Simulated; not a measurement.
GdAl₅ and its competing phases

Method: DFT PBE, scalar-relativistic, plane waves, PAW. All cells share a 420 eV cutoff and Γ-centred k meshes spaced at most about 0.3 Å⁻¹ (about 0.25 or finer for metals, 2π included). Spin is collinear.

Formation energies are uncorrected and refer to the elements' standard structures at the same level.

All energies are static (0 K, no zero-point motion). The 4f shell of Gd is treated without a Hubbard U, which places its levels poorly. Another magnetic order may lie lower.

The competitors are the elements and 4 reference phases of this chemical system (from databases or known types: Gd3Al, GdAl, GdAl2, GdAl3), relaxed at the same level; other known phases may be missing.

The candidate was reached from: ZrCu5 type (F-43m).

```
CELL_PARAMETERS angstrom
0.00000 3.87176 3.87176
3.87176 0.00000 3.87176
3.87176 3.87176 0.00000
ATOMIC_POSITIONS crystal
Gd 0.00000 0.00000 0.00000
Al 0.25000 0.25000 0.25000
Al 0.62471 0.62471 0.62471
Al 0.12587 0.62471 0.62471
Al 0.62471 0.62471 0.12587
Al 0.62471 0.12587 0.62471
```

Question: Where does it stand against these competitors?

Answer: Not stable. Its formation energy is -0.168 eV/atom. The lowest competing mixture at this composition is this:

```tsv
phase	space group	source	share of atoms	ΔE_f (eV/atom)
Al	-	element	0.3333	0.000
GdAl3	P6_3/mmc (No. 194)	Materials Project	0.6667	-0.440
```

The mixture lies at -0.293 eV/atom, and the candidate lies 125 meV/atom above it. The candidate matches no cell in the subsets of the Crystallography Open Database and the Materials Project at hand. It is metastable at best. Whether it is a true minimum wasn't tested by phonons. It carries parallel moments up to 7.2 μB.
